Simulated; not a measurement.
# ¹⁹⁷Au nuclear quadrupole resonance in MgAu4Se4Cl4O12

Cell: a Materials Project structure (computed, not necessarily an observed phase), atoms as given.

```cif
data_structure
_symmetry_space_group_name_H-M 'P 1'
_symmetry_Int_Tables_number 1
_cell_length_a 4.8522
_cell_length_b 10.0841
_cell_length_c 11.1454
_cell_angle_alpha 84.437
_cell_angle_beta 89.965
_cell_angle_gamma 87.054
_cell_volume 542.05
loop_
_atom_site_label
_atom_site_type_symbol
_atom_site_fract_x
_atom_site_fract_y
_atom_site_fract_z
_atom_site_occupancy
Mg1 Mg 0.21270 0.86944 0.12756 1
Se2 Se 0.72918 0.83273 0.32565 1
Se3 Se 0.09420 0.72577 0.88166 1
Se4 Se 0.80009 0.29792 0.07521 1
Se5 Se 0.36581 0.15572 0.72756 1
Au6 Au 0.00243 0.57776 0.17072 1
Au7 Au 0.91151 0.01219 0.96746 1
Au8 Au 0.99211 0.41581 0.80805 1
Au9 Au 0.07721 0.99214 0.51475 1
Cl10 Cl 0.31115 0.49934 0.67338 1
Cl11 Cl 0.74536 0.47562 0.32097 1
Cl12 Cl 0.30016 0.17535 0.43317 1
Cl13 Cl 0.85846 0.80391 0.59423 1
O14 O 0.56330 0.89975 0.19895 1
O15 O 0.69445 0.34864 0.92867 1
O16 O 0.01919 0.74901 0.25450 1
O17 O 0.03352 0.16447 0.06257 1
O18 O 0.07195 0.40668 0.09388 1
O19 O 0.82075 0.83774 0.89873 1
O20 O 0.21961 0.69521 0.03888 1
O21 O 0.02691 0.23401 0.74847 1
O22 O 0.92942 0.96765 0.34426 1
O23 O 0.88436 0.59482 0.87264 1
O24 O 0.44901 0.08461 0.86477 1
O25 O 0.22049 0.00871 0.68044 1
```

Atom numbers follow the list; atoms alike are taken as one site, whose name carries the number of the first.

Level of theory: DFT, PBE, plane waves and PAW, scalar-relativistic, 420 eV cutoff, Γ-centred 7×4×3 k-points, Fermi–Dirac smearing 0.05 eV.

¹⁹⁷Au: I = 3/2, Q = 547.0 mb (year-2017 value). Static lattice, zero field.

**Question.** Predict the zero-field ¹⁹⁷Au lines of each site.

**Answer.** For I = 3/2 there is one line, ν = (|C_Q|/2)(1 + η²/3)^½.

```json
{"site": "Au6", "atoms": "6", "V_zz (10²¹ V/m²)": "-9.81", "C_Q (MHz)": "-130", "η": "0.31", "line frequencies (MHz)": "65.9"}
{"site": "Au7", "atoms": "7", "V_zz (10²¹ V/m²)": "20.7", "C_Q (MHz)": "274", "η": "0.61", "line frequencies (MHz)": "145.3"}
{"site": "Au8", "atoms": "8", "V_zz (10²¹ V/m²)": "-9.75", "C_Q (MHz)": "-129", "η": "0.67", "line frequencies (MHz)": "69.2"}
{"site": "Au9", "atoms": "9", "V_zz (10²¹ V/m²)": "11.71", "C_Q (MHz)": "155", "η": "0.49", "line frequencies (MHz)": "80.4"}
```

The largest force is 0.3 eV/Å, so the atoms aren't at the calculated equilibrium and relaxing them would move these values. Spin–orbit coupling is left out, which by the program's warning shifts gradients at and beside heavy atoms such as Au by some per cent, and by up to a factor of two.

The run took 6.4 min of wall time (13 min of CPU time) and 2.7 GiB at its peak, on 2 threads of Arm Neoverse V2 (aarch64; 8 cores open to the job, memory cap 5.0 GiB, no GPU), a shared host with a load of 0.4 a core.
